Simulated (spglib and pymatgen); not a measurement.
## HfSeS: a form to analyse

The cell below is in an arbitrary setting: basis, origin, orientation and order of atoms are not standard.

```xyz
6
Lattice="-0.2768 1.7223 7.0810 5.0537 3.1513 -4.2087 -5.8968 0.4529 4.2668" Properties=species:S:1:pos:R:3 pbc="T T T"
Hf     1.7160     3.4520     3.1422
Hf    -0.6724     1.0152     1.7060
S     -3.4056     2.1581     9.0837
S     -0.7403     2.8726     3.4389
Se    -4.0180     2.0730     5.4751
Se    -1.6295     4.5098     6.9112
```

Question: Find the space group, the conventional cell and the occupied Wyckoff positions.

Answer: Trigonal, point group 3m, Pearson symbol hP3; the primitive cell holds 3 atoms. Sites, in one of the equivalent choices of origin:

Space group P3m1 (No. 156); a = b = 3.702 Å, c = 6.283 Å, α = β = 90.00°, γ = 120.00°

```json
[
 {"atom": "Hf", "site": "1a", "symmetry": "3m.", "x": "0.0000", "y": "0.0000", "z": "0.9881"},
 {"atom": "Se", "site": "1b", "symmetry": "3m.", "x": "0.3333", "y": "0.6667", "z": "0.2425"},
 {"atom": "S", "site": "1c", "symmetry": "3m.", "x": "0.6667", "y": "0.3333", "z": "0.7694"}
]
```

Coordinates from mp-1224282 of the Materials Project (computed, not measured). Analysis: spglib and pymatgen, 0.01 Å.
